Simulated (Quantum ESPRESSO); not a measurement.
**Band energies of BN**

```
CELL_PARAMETERS angstrom
      2.50502     0.00000     0.00000
     -1.25251     2.16941     0.00000
      0.00000     0.00000     6.58925
ATOMIC_POSITIONS crystal
  B  0.00000 0.00000 0.00000
  B  0.33333 0.66667 0.50000
  N  0.33333 0.66667 0.00000
  N  0.66667 0.33333 0.50000
```

PBEsol (pw.x of Quantum ESPRESSO, ONCV potentials, scalar-relativistic); path ΓMKΓALHA,LM,KH; energies in eV from the valence-band maximum.

| k (1/Å) | point | band 4 | band 5 | band 6 | band 7 | band 8 | band 9 | band 10 | band 11 |
|---|---|---|---|---|---|---|---|---|---|
| 0.00 | Γ | -4.13 | -1.41 | -1.41 | -1.29 | -1.29 | 5.06 | 10.14 | 11.54 |
| 0.33 |  | -3.81 | -2.44 | -2.32 | -1.89 | -1.77 | 5.52 | 9.92 | 11.23 |
| 0.78 |  | -5.47 | -4.46 | -3.21 | -3.08 | -2.49 | 7.13 | 8.16 | 9.00 |
| 1.23 |  | -8.34 | -4.11 | -3.98 | -2.10 | -0.88 | 4.91 | 6.08 | 9.10 |
| 1.45 | M | -8.85 | -4.24 | -4.10 | -1.37 | -0.71 | 4.28 | 5.47 | 9.59 |
| 1.57 |  | -8.83 | -4.37 | -4.24 | -1.33 | -0.68 | 4.30 | 5.46 | 9.77 |
| 2.05 |  | -8.25 | -6.53 | -6.38 | -0.59 | -0.13 | 4.46 | 5.04 | 12.19 |
| 2.28 | K | -7.96 | -7.22 | -7.13 | -0.21 | -0.03 | 4.39 | 4.82 | 12.59 |
| 2.49 |  | -8.00 | -6.79 | -6.66 | -0.74 | -0.06 | 4.67 | 5.05 | 11.83 |
| 2.81 |  | -7.20 | -5.51 | -5.39 | -2.45 | -0.95 | 6.13 | 6.41 | 9.55 |
| 3.22 |  | -4.81 | -4.68 | -3.51 | -3.39 | -2.67 | 7.02 | 8.61 | 9.41 |
| 3.64 |  | -3.85 | -2.30 | -2.19 | -1.86 | -1.74 | 5.47 | 9.95 | 11.39 |
| 3.96 | Γ | -4.13 | -1.41 | -1.41 | -1.29 | -1.29 | 5.06 | 10.14 | 11.54 |
| 4.43 | A | -5.34 | -1.41 | -1.41 | -1.29 | -1.29 | 7.46 | 7.49 | 11.56 |
| 4.82 |  | -4.88 | -2.74 | -2.62 | -2.02 | -1.91 | 7.84 | 7.87 | 11.25 |
| 5.11 |  | -4.75 | -4.00 | -3.93 | -2.89 | -2.78 | 8.06 | 8.09 | 10.44 |
| 5.50 |  | -7.51 | -3.86 | -3.75 | -2.27 | -2.17 | 6.22 | 6.28 | 9.86 |
| 5.88 | L | -8.90 | -4.23 | -4.11 | -1.04 | -0.93 | 4.55 | 4.62 | 9.82 |
| 6.19 |  | -8.72 | -5.05 | -4.94 | -0.82 | -0.71 | 4.61 | 4.68 | 10.90 |
| 6.61 |  | -8.04 | -7.07 | -6.97 | -0.18 | -0.06 | 4.53 | 4.61 | 11.30 |
| 6.72 | H | -7.95 | -7.24 | -7.14 | -0.12 | 0.00 | 4.50 | 4.58 | 11.24 |
| 7.00 |  | -7.94 | -6.53 | -6.43 | -0.65 | -0.54 | 4.95 | 5.03 | 11.48 |
| 7.27 |  | -7.05 | -5.35 | -5.24 | -1.96 | -1.86 | 6.30 | 6.38 | 11.33 |
| 7.65 |  | -4.92 | -3.75 | -3.67 | -3.55 | -3.44 | 8.09 | 8.09 | 10.81 |
| 8.02 |  | -4.91 | -2.61 | -2.49 | -2.03 | -1.92 | 7.83 | 7.86 | 11.41 |
| 8.30 |  | -5.31 | -1.49 | -1.45 | -1.38 | -1.33 | 7.49 | 7.52 | 11.54 |
| 8.39 | A | -5.34 | -1.41 | -1.41 | -1.29 | -1.29 | 7.46 | 7.49 | 11.56 |
| 8.39 | L | -8.90 | -4.23 | -4.11 | -1.04 | -0.93 | 4.55 | 4.62 | 9.82 |
| 8.63 |  | -8.88 | -4.23 | -4.11 | -1.25 | -0.77 | 4.31 | 5.14 | 9.72 |
| 8.87 | M | -8.85 | -4.24 | -4.10 | -1.37 | -0.71 | 4.28 | 5.47 | 9.59 |
| 8.87 | K | -7.96 | -7.22 | -7.13 | -0.21 | -0.03 | 4.39 | 4.82 | 12.59 |
| 8.96 |  | -7.96 | -7.22 | -7.13 | -0.20 | -0.02 | 4.40 | 4.79 | 12.40 |
| 9.34 | H | -7.95 | -7.24 | -7.14 | -0.12 | 0.00 | 4.50 | 4.58 | 11.24 |

The PBEsol gap is indirect, 4.28 eV, from H to M; the smallest direct gap is 4.42 eV. Another valence extremum on the path lies within 0.02 eV, too close to call.

Geometry relaxed with PBE+D3(BJ).

This is not the ordinary phase of the substance; no match was found in the copy of COD used, and its stability was not checked.
